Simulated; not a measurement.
Below is a relaxed structure of SmSbO4. The cell was found from a structure generator's guess, not taken from experiment.

All numbers below come from DFT PBE, scalar-relativistic, plane waves, PAW, and for the lanthanide a 4f-in-core norm-conserving potential. Cutoff 690 eV, Γ-centred mesh, Gaussian smearing, no spin polarisation.

```
CELL_PARAMETERS angstrom
0.00000 3.97264 3.97264
3.97264 0.00000 3.97264
3.97264 3.97264 0.00000
ATOMIC_POSITIONS crystal
Sm 0.25000 0.25000 0.25000
Sb 0.75000 0.75000 0.75000
O 0.79453 0.40182 0.40182
O 0.40182 0.79453 0.40182
O 0.40182 0.40182 0.79453
O 0.40182 0.40182 0.40182
```

Formation energies are uncorrected and refer to the elements' standard structures at the same level (O₂ as a molecule).

(1) Find its symmetry and describe it.

(2) How far does it lie from the elements in energy?

(3) Is it a metal?

Results:

(1) F-43m (No. 216). Conventional cell: a = 7.945 Å. 

(2) +0.12 eV/atom. It can't be a ground state, since the elements alone are lower.

(3) Yes, bands cross the Fermi level on the 8×8×8 mesh.

The last run used an 8×8×8 mesh for its 6-atom cell and Gaussian smearing of 0.10 eV. These runs have no spin–orbit coupling, which can matter for Sb. Symmetry constrained the relaxation, so the result can be a saddle point. Another cell of SmSbO4 relaxed alike, in P4/mmm, lies 1.46 eV/atom lower, so this cell isn't the stable form at this level.

The lanthanide is trivalent by construction, without f bands, f moments or other valences. The reference runs of the other elements, and any phases without the lanthanide, used 420 eV, which shifts energies against them by under 10 meV/atom. The lanthanide's reference is the lowest of its hcp, dhcp and fcc cells.

Wall time of the runs with 6 atoms in the input, where recorded: PBE single point, 4.1 s; PBE cell relaxation (3 runs), 31 s to 3.4 min each. They ran on one thread of Arm Neoverse V2. Launch command: `dft run input.yaml --threads 1 --pin off --max-ram 2560MiB --backend cpu --events-out ev --progress --plain --runs-dir out`. Each time covers all that its run computed. The hosts were shared with other jobs. The program was a development build.
